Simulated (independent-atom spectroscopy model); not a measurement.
Simulated: angle-resolved photoelectron peak ratio of a uniform film on a substrate, with effective attenuation lengths from TPP-2M inelastic mean free paths (nominal band gaps) corrected for elastic scattering by the single-scattering albedo, Dirac-Hartree-Slater cross sections, magic-angle geometry in the dipole approximation. Angles are from the surface normal. Film AlAs (3.52 g/cm³) on SiO₂ (2.2 g/cm³), photon energy 1486.7 eV, peaks As 3p3/2 (film) and O 1s (substrate).

Attenuation lengths: 2.63 nm for the film peak in the film, 1.96 nm for the substrate peak in the film and 2.59 nm in the substrate.

Problem. The model is R = R∞·[1 − exp(−d/(L_f cos θ))]/exp(−d/(L_s cos θ)), with L_f and L_s the lengths of the film and substrate peaks in the film, and R∞ = 0.4400 the ratio of the two bulk signals. How thick is the film?

| emission angle (°) | film/substrate ratio |
| --- | --- |
| 0 | 13.8 |
| 10 | 14.6 |
| 20 | 17.4 |
| 30 | 24.3 |
| 40 | 42.0 |
| 45 | 62.1 |
| 50 | 103 |
| 55 | 201 |

Solution. d = 6.9 nm. At normal emission 1 − exp(−d/L_f) = 0.928 and exp(−d/L_s) = 0.0297, which gives R ≈ 13.8.
